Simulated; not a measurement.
Molecular dynamics: Ga₂RuBr₈

Input:

```yaml
crystal:
  lattice:
    - [7.539789, 0.687216, 1.037955]
    - [-0.465129, 7.71836, -1.153557]
    - [0.29834, 0.062922, 7.166101]
  atoms:
    - { symbol: Br, position: [0.592399, 0.343899, 0.880181] }
    - { symbol: Br, position: [0.387558, 0.425229, 0.528911] }
    - { symbol: Br, position: [0.688065, 0.925255, 0.624418] }
    - { symbol: Br, position: [0.390337, 0.725361, 0.898374] }
    - { symbol: Br, position: [0.189506, 0.72476, 0.34271] }
    - { symbol: Br, position: [0.872723, 0.504694, 0.158033] }
    - { symbol: Ru, position: [0.960299, 0.262728, 0.499745] }
    - { symbol: Br, position: [0.809804, 0.065836, 0.079123] }
    - { symbol: Br, position: [0.987436, 0.693854, 0.778888] }
    - { symbol: Ga, position: [0.219046, 0.089053, 0.791724] }
    - { symbol: Ga, position: [0.364425, 0.087341, 0.20616] }
kpoints:
  mp_grid: { grid: [2, 2, 2] }
magnetization:
  spin_polarized: false
scf:
  occupations: { method: gaussian, width: 0.1 }
  mixing_beta: 400
  max_iter: 75
hamiltonian:
  pseudopotentials: { kind: paw }
  xc: pbe
basis:
  ecutwfc: 420
md:
  timestep: 0.5
  n_steps: 8
  ensemble: nve
  temperature: 1200.0
  initial_velocities: maxwell_boltzmann
  seed: 38371
```

Launch command:

```bash
dft run input.yaml --threads 2 --pin off --max-ram 2560MiB --backend cpu --events-out ev --progress --plain --runs-dir out
```

Origin of the cell: a disordered cell, so it need not be a known compound.

Output (shortened):

```
Error: YAML parse error: error: line 24 column 3: unknown field `mixing_beta`, expected one of max_iter, algorithm, n_extra_bands, self_checks, convergence, lower_state_search, omitted_lower_state_checks, lower_solution_reach, mixing, occupations, eigensolver, initial_density, exx
  --> <input>:24:3
   |
22 | scf:
23 |   occupations: { method: gaussian, width: 0.1 }
24 |   mixing_beta: 400
   |   ^ unknown field `mixing_beta`, expected one of max_iter, algorithm, n_extra_bands, self_checks, convergence, lower_state_search, omitted_lower_state_checks, lower_solution_reach, mixing, occupations, eigensolver, initial_density, exx
25 |   max_iter: 75
26 | hamiltonian:
   |
```

The input was rejected before any iteration.

The input was spoiled on purpose: a keyword of another program.

Cost: the run behind this (11 atoms in its input) lasted 0.01 s of wall time on 2 threads of Arm Neoverse V1. The host was shared with other jobs. The program was a development build.
